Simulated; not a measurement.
## InRh$_{3}$N: computed property card

InRh₃N:
Space group Pm-3m (No. 221); a = b = c = 4.0633 Å, α = β = γ = 90.00°

```json
[
 {"atom": "In", "site": "1a", "symmetry": "m-3m", "x": "0.0000", "y": "0.0000", "z": "0.0000"},
 {"atom": "Rh", "site": "3c", "symmetry": "4/mm.m", "x": "0.0000", "y": "0.5000", "z": "0.5000"},
 {"atom": "N", "site": "1b", "symmetry": "m-3m", "x": "0.5000", "y": "0.5000", "z": "0.5000"}
]
```

Space group Pm-3m (No. 221), anti-perovskite; conventional cell a = 4.0633 Å, b = 4.0633 Å, c = 4.0633 Å, α = 90.00°, β = 90.00°, γ = 90.00°.

Method: plane-wave PAW PBEsol. Geometry: relaxed at this level of theory. Other levels are named where they apply.

### Cell and energy

```json
{
  "volume_per_atom": "13.42 Å³",
  "density": "10.83 g/cm³",
  "Formation energy from the elements (no fitted shifts)": "-0.083 eV/atom"
}
```

### Electronic structure

```json
{
  "electronic_character": "metallic (no gap)",
  "Density of states at the Fermi level": "1.1 states/eV per atom (mean over ±0.08 eV)"
}
```

### Magnetism

```json
{
 "magnetic_order": "non-magnetic (starting moments vanished)"
}
```

### Mechanics

```json
{
 "Bulk modulus (Birch–Murnaghan fit)": "235 GPa",
 "Pressure derivative B′": "4.9"
}
```

The start of the workflow was typed in or built on a structure type; neither database checked (COD, Materials Project) lists it. Its standing as an ambient phase is unchecked. Symmetry was held in the PBEsol relaxation; its stability against distortions is not shown here. The workflow began spin-polarised and lost its moments. The references are the lowest solids computed at this level, not always the standard phases (solids in place of the gases). Spin–orbit coupling is left out wherever it is not named.

Potentials: the earlier of the program's two PAW sets. The files were generated under PBE; for other functionals the program regenerates the frozen cores, and for LDA and PBEsol the local potential too.
